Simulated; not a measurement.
An input:

Input:
```yaml
crystal:
  lattice:
    - [-1.5785834573, 1.5785834573, 2.9304072239]
    - [1.5785834573, -1.5785834573, 2.9304072239]
    - [1.5785834573, 1.5785834573, -2.9304072239]
  atoms:
    - { symbol: Nb, position: [0.0, 0.0, 0.0] }
    - { symbol: C, position: [0.6166351016, 0.6166351016, 0.0] }
    - { symbol: C, position: [0.3833648984, 0.3833648984, 0.0] }
kpoints:
  mp_grid: { grid: [18, 18, 18] }
  band_path:
    path:
      - [[0.0, 0.0, 0.0], [0.0, 0.0, 0.5], [0.25, 0.25, 0.25], [0.0, 0.5, 0.0], [0.0, 0.0, 0.0], [0.5, 0.5, -0.5], [0.3225469487, 0.6774530513, -0.3225469487]]  # Γ-X-P-N-Γ-M-S
      - [[-0.3225469487, 0.3225469487, 0.3225469487], [0.0, 0.0, 0.0]]  # S_0-Γ
      - [[0.0, 0.0, 0.5], [-0.1450938974, 0.1450938974, 0.5]]  # X-R
      - [[0.5, 0.5, -0.1450938974], [0.5, 0.5, -0.5]]  # G-M
    npoints: 12
basis: { xc_grid: 2 }
hamiltonian:
  xc: pbesol
  pseudopotentials: { paw: { folder: ./paw }, kind: paw }
scf:
  n_extra_bands: 8
  convergence: { dr2_threshold: 0.0000000001 }
  occupations: { method: gaussian, width: 0.05 }
checkpoint: { write: metal.run }
output:
  forces: true
  stress: true
  eigenvalues: true
  cutoff_correction: 700 eV
  dos:
    e_range: [-15.0, 12.0]
    de: 0.05
    nscf_kmesh: { grid: [28, 28, 28] }
    projected: { site_lists: { cell: [C, Nb] } }
```

Problem. How many symmetry operations and irreducible k-points will the run report?

Solution. 16 operations, 480 of 5832 k-points.

Problem. With a cutoff of 420 eV, how many plane waves at Γ?

Solution. 581.

It took around 70 core-seconds (rough) on shared server cores.

Space group I4/mmm (MoSi2 or CaC2 type). The start of the workflow was typed in or built on a structure type; neither database checked (COD, Materials Project) lists it. Whether it is the stable phase at ambient conditions was not checked. The cell was relaxed with PBEsol under the symmetry of its start; of distortions, only those at the zone centre were tested. No spin polarisation was allowed. The volume moved by -30 % from the start of the relaxation. Its formation energy is positive at this level, so the cell may be metastable or incomplete.

Potentials: the earlier of the program's two PAW sets. The files were generated under PBE; for other functionals the program regenerates the frozen cores, and for LDA and PBEsol the local potential too.

The program is a plane-wave DFT code.
